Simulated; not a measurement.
**Ti2Al5V: course of a relaxation**

Theory: DFT PBEsol, scalar-relativistic, plane waves, PAW. Run with 420 eV cutoff, 8×8×8 k-mesh, Gaussian smearing of 0.10 eV, collinear spin.

What was changed: 1 of 6 Al sites taken by V, cell and atoms relaxed.

The starting moments were lost, and the run ended without a moment.

Command:

```bash
dft run input.yaml --threads 1 --pin off --max-ram 2560MiB --backend cpu --events-out ev --progress --plain --runs-dir out
```

Input:

```yaml
crystal:
  lattice:
    - [-3.9297671718, 3.9297671718, 0.0]
    - [0.0, 3.9297671718, -3.9297671718]
    - [-3.9297671718, 0.0, -3.9297671718]
  atoms:
    - { symbol: Ti, position: [0.5, 0.5, 0.5] }
    - { symbol: Ti, position: [0.0, 0.0, 0.0] }
    - { symbol: V, position: [0.0, 0.5, 0.5], spin: 2.0 }
    - { symbol: Al, position: [0.5, 1.0, 0.0] }
    - { symbol: Al, position: [0.0, 0.0, 0.5] }
    - { symbol: Al, position: [0.5, 0.5, 0.0] }
    - { symbol: Al, position: [0.5, 0.0, 0.5] }
    - { symbol: Al, position: [1.0, 0.5, 0.0] }
basis:
  ecutwfc: 420
kpoints:
  mp_grid: { grid: [8, 8, 8] }
hamiltonian:
  xc: pbesol
scf:
  occupations: { method: gaussian, width: 0.1 }
output:
  forces: true
  stress: true
  eigenvalues: true
  populations: true
magnetization:
  spin_polarized: true
relax:
  adjacent_minimum: "off"
  f_tol: 0.015
  max_steps: 60
  cell: { stress_tol: 0.15 }
```

F is the free energy. Steps run on the plane waves of an earlier cell, but the last one, and at times one on the way, on a freshly chosen basis, so a repeated geometry can differ a little in energy.

Steps:

```json
{"step": "1", "F − F(1) (eV)": "0.0000", "largest force component (eV/Å)": "0.000", "V (Å³/atom)": "15.172", "P (GPa)": "-0.21"}
{"step": "2", "F − F(1) (eV)": "-0.0304", "largest force component (eV/Å)": "0.000", "V (Å³/atom)": "15.129", "P (GPa)": "0.09"}
{"step": "3", "F − F(1) (eV)": "-0.0309", "largest force component (eV/Å)": "0.000", "V (Å³/atom)": "15.144", "P (GPa)": "-0.03"}
{"step": "4", "F − F(1) (eV)": "-0.0311", "largest force component (eV/Å)": "0.000", "V (Å³/atom)": "15.144", "P (GPa)": "-0.03"}
```

Relaxed structure:

```yaml
crystal:
  lattice:
    - [-3.88750, 3.88750, 0.00000]
    - [0.00000, 3.88750, -4.00819]
    - [-3.88750, 0.00000, -4.00819]
  atoms:
    - { symbol: Ti, position: [0.50000, 0.50000, 0.50000] }
    - { symbol: Ti, position: [0.00000, 0.00000, 0.00000] }
    - { symbol: V, position: [0.00000, 0.50000, 0.50000] }
    - { symbol: Al, position: [0.50000, 0.00000, 0.00000] }
    - { symbol: Al, position: [0.00000, 0.00000, 0.50000] }
    - { symbol: Al, position: [0.50000, 0.50000, 0.00000] }
    - { symbol: Al, position: [0.50000, 0.00000, 0.50000] }
    - { symbol: Al, position: [0.00000, 0.50000, 0.00000] }
```

It takes space group I4/mmm (No. 139, tetragonal). Conventional cell: a = 5.498 Å, b = 5.498 Å, c = 8.016 Å, α = 90.00°, β = 90.00°, γ = 90.00°. Ti (site symmetry mmm) has 2 V at 2.75 Å and 10 Al at 2.75 to 2.79 Å as nearest neighbours. Around V (site symmetry 4/mmm) lie 4 Ti at 2.75 Å and 8 Al at 2.79 Å. Al (site symmetry 4/mmm) is surrounded by 4 Ti at 2.75 Å and 8 Al at 2.79 Å. Al (site symmetry 2/m) is surrounded by 6 Al at 2.75 to 2.79 Å and 4 Ti at 2.79 Å and 2 V at 2.79 Å.

The run converged. It took 120 s on 1 thread of Intel(R) Xeon(R) Platinum 8375C CPU @ 2.90GHz (Ice Lake), on a shared host, peak memory 0.74 GiB.